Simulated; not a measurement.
## Mechanical response of ZrHg (P4/mmm)

```xyz
2
Lattice="3.1456 0.0000 0.0000 0.0000 3.1456 0.0000 0.0000 0.0000 4.2789" Properties=species:S:1:pos:R:3 pbc="T T T"
Zr    1.5728    1.5728    2.1395
Hg    0.0000    0.0000    0.0000
```

The conventional cell has a = 3.146 Å, b = 3.146 Å, c = 4.279 Å, α = 90.00°, β = 90.00°, γ = 90.00°. Around Zr (atom 1) lie 8 Hg at 3.09 Å and 4 Zr at 3.15 Å. Around Hg (atom 2) lie 8 Zr at 3.09 Å and 4 Hg at 3.15 Å.

Level of theory, where no other is named: r²SCAN, all-electron LAPW, scalar-relativistic. k mesh 14×14×10, strains of ±0.008, Fermi-Dirac smearing of 0.100 eV, basis error target 0.5 meV/atom. The cell was relaxed by PAW under this functional.

The cell is tetragonal and carries a residual pressure of 0.00 GPa at this level. Each strain component that symmetry leaves independent is applied at ±0.008 and ±0.016, the ions relax wherever a strain frees them, and the stress (tension positive, GPa) is read. Shears are engineering strains, γ = 2ε.

```json
{"strain": "xx", "size": "-0.016", "σxx": "-2.1197", "σyy": "-1.7083", "σzz": "-1.5746", "σyz": "0.0000", "σxz": "0.0000", "σxy": "0.0000"}
{"strain": "xx", "size": "-0.008", "σxx": "-1.0166", "σyy": "-0.8397", "σzz": "-0.7881", "σyz": "0.0000", "σxz": "0.0000", "σxy": "0.0000"}
{"strain": "xx", "size": "+0.008", "σxx": "0.9544", "σyy": "0.8122", "σzz": "0.7380", "σyz": "0.0000", "σxz": "0.0000", "σxy": "0.0000"}
{"strain": "xx", "size": "+0.016", "σxx": "1.8526", "σyy": "1.5835", "σzz": "1.4750", "σyz": "0.0000", "σxz": "0.0000", "σxy": "0.0000"}
{"strain": "zz", "size": "-0.016", "σxx": "-1.6402", "σyy": "-1.6402", "σzz": "-2.7189", "σyz": "0.0000", "σxz": "0.0000", "σxy": "0.0000"}
{"strain": "zz", "size": "-0.008", "σxx": "-0.7889", "σyy": "-0.7889", "σzz": "-1.3469", "σyz": "0.0000", "σxz": "0.0000", "σxy": "0.0000"}
{"strain": "zz", "size": "+0.008", "σxx": "0.7388", "σyy": "0.7388", "σzz": "1.2684", "σyz": "0.0000", "σxz": "0.0000", "σxy": "0.0000"}
{"strain": "zz", "size": "+0.016", "σxx": "1.4241", "σyy": "1.4241", "σzz": "2.5065", "σyz": "0.0000", "σxz": "0.0000", "σxy": "0.0000"}
{"strain": "yz", "size": "-0.016", "σxx": "-0.0456", "σyy": "-0.0212", "σzz": "-0.0563", "σyz": "-1.1569", "σxz": "0.0000", "σxy": "0.0000"}
{"strain": "yz", "size": "-0.008", "σxx": "-0.0094", "σyy": "-0.0033", "σzz": "-0.0268", "σyz": "-0.5786", "σxz": "0.0000", "σxy": "0.0000"}
{"strain": "yz", "size": "+0.008", "σxx": "-0.0094", "σyy": "-0.0033", "σzz": "-0.0268", "σyz": "0.5786", "σxz": "0.0000", "σxy": "0.0000"}
{"strain": "yz", "size": "+0.016", "σxx": "-0.0456", "σyy": "-0.0212", "σzz": "-0.0563", "σyz": "1.1569", "σxz": "0.0000", "σxy": "0.0000"}
{"strain": "xy", "size": "-0.016", "σxx": "-0.0089", "σyy": "-0.0089", "σzz": "-0.0435", "σyz": "0.0000", "σxz": "0.0000", "σxy": "-0.4721"}
{"strain": "xy", "size": "-0.008", "σxx": "-0.0002", "σyy": "-0.0002", "σzz": "-0.0237", "σyz": "0.0000", "σxz": "0.0000", "σxy": "-0.2358"}
{"strain": "xy", "size": "+0.008", "σxx": "-0.0002", "σyy": "-0.0002", "σzz": "-0.0237", "σyz": "0.0000", "σxz": "0.0000", "σxy": "0.2358"}
{"strain": "xy", "size": "+0.016", "σxx": "-0.0089", "σyy": "-0.0089", "σzz": "-0.0435", "σyz": "0.0000", "σxz": "0.0000", "σxy": "0.4721"}
```

The slope is [8(σ(+δ) − σ(−δ)) − (σ(+2δ) − σ(−2δ))]/(12δ), and the program imposes the crystal's symmetry on the matrix.

Question: What are the independent elastic constants?

Answer: C11 = 122.9, C12 = 103.4, C13 = 95.4, C33 = 163.5, C44 = 72.3, C66 = 29.5 GPa.

Question: Is the crystal stable against homogeneous strain?

Answer: The least eigenvalue of the 6×6 matrix is 19.5 GPa, so yes.

Question: What moduli does a random aggregate of grains have?

Answer: Voigt and Reuss bounds: B from 109.5 to 110.8 and G from 25.1 to 42.5 GPa; their means are B = 110.2 and G = 33.8 GPa. Then E = 9BG/(3B + G) = 91.9 GPa, ν = (3B − 2G)/(6B + 2G) = 0.361 and B/G = 3.26, on the ductile side of Pugh's 1.75 (a rule of thumb).

Question: With the density of 11.445 g/cm³, how fast does sound travel, and what Debye temperature follows?

Answer: 

```csv
direction,slow (m/s),middle (m/s),fast (m/s)
x,1605,2514,3277
y,1605,2514,3277
z,2514,2514,3780
```

The mean of v⁻³ over directions and branches gives v_m = 1870 m/s and θ_D = (ħ/k_B) v_m (6π²n)^(1/3) = 201 K, n being atoms per volume. Young's modulus spans 33 to 140 GPa over directions, and the universal anisotropy index is 3.49.

Question: How far do the constants move if PAW replaces LAPW in the same cell?

Answer: 

```tsv
constant	LAPW (GPa)	PAW (GPa)	difference
C11	122.9	122.7	-0.2
C12	103.4	103.4	0.0
C13	95.4	95.4	0.0
C33	163.5	163.4	-0.1
C44	72.3	72.3	0.0
C66	29.5	29.4	-0.1
```

Keep in mind: responses of metals move with mesh and smearing; no spin-orbit coupling on heavy atoms; the softest shear constant rests on one k mesh, and a soft shear can herald a distortion on cooling; elastic stability says nothing of phonons or of other phases; the frozen-core PAW files of the compared runs were fitted under PBE, their cores solved anew for this functional.

Run times: of two timed runs behind this (r2SCAN elastic-constant; inputs of 2 atoms), the shorter took 10 min of wall time and the longer 50 min, on one thread of Arm Neoverse V2. Launch command: `dft run input.yaml --threads 1 --pin off --max-ram 2560MiB --backend cpu --events-out ev --progress --plain --runs-dir out`. The hosts were shared, and the program was a development build.
